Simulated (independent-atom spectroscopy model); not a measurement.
Model calculation of the specular X-ray reflectivity by Parratt recursion with Névot-Croce roughness and Henke factors; no beam divergence or background; θ is the grazing angle of incidence, not 2θ. Photon energy 8047.8 eV (λ = 1.5406 Å).

Problem. A film of ZnO lies on SiO₂ (density 2.2 g/cm³, roughness 0.84 nm). What thickness, density and surface roughness give this curve?

| θ (°) | log₁₀ R |
| --- | --- |
| 0.07 | 0.00 |
| 0.09 | -0.01 |
| 0.11 | -0.01 |
| 0.13 | -0.01 |
| 0.15 | -0.01 |
| 0.17 | -0.01 |
| 0.19 | -0.01 |
| 0.21 | -0.02 |
| 0.23 | -0.02 |
| 0.25 | -0.02 |
| 0.27 | -0.03 |
| 0.29 | -0.05 |
| 0.31 | -0.15 |
| 0.33 | -0.44 |
| 0.35 | -1.29 |
| 0.37 | -0.83 |
| 0.39 | -1.80 |
| 0.41 | -1.15 |
| 0.43 | -1.52 |
| 0.45 | -1.92 |
| 0.47 | -1.47 |
| 0.49 | -1.93 |
| 0.51 | -2.26 |
| 0.53 | -1.78 |
| 0.55 | -2.09 |
| 0.57 | -2.77 |
| 0.59 | -2.11 |
| 0.61 | -2.18 |
| 0.63 | -2.97 |
| 0.65 | -2.57 |
| 0.67 | -2.34 |
| 0.69 | -2.76 |
| 0.71 | -3.23 |
| 0.73 | -2.63 |
| 0.75 | -2.69 |
| 0.77 | -3.40 |
| 0.79 | -3.16 |
| 0.81 | -2.83 |
| 0.83 | -3.10 |
| 0.85 | -3.84 |

Solution. The curve was made with thickness 55.8 nm, density 5.08 g/cm³ and roughness 0.81 nm. In a fit the fringe spacing fixes the thickness, the fringe contrast, and the critical angle where the film's is the higher one, the density, and the decay at high angle the roughness. Three successive clear minima on this grid, from 0.63° to 0.77°, give λ/(2Δsin θ) ≈ 63 nm without a refraction correction.
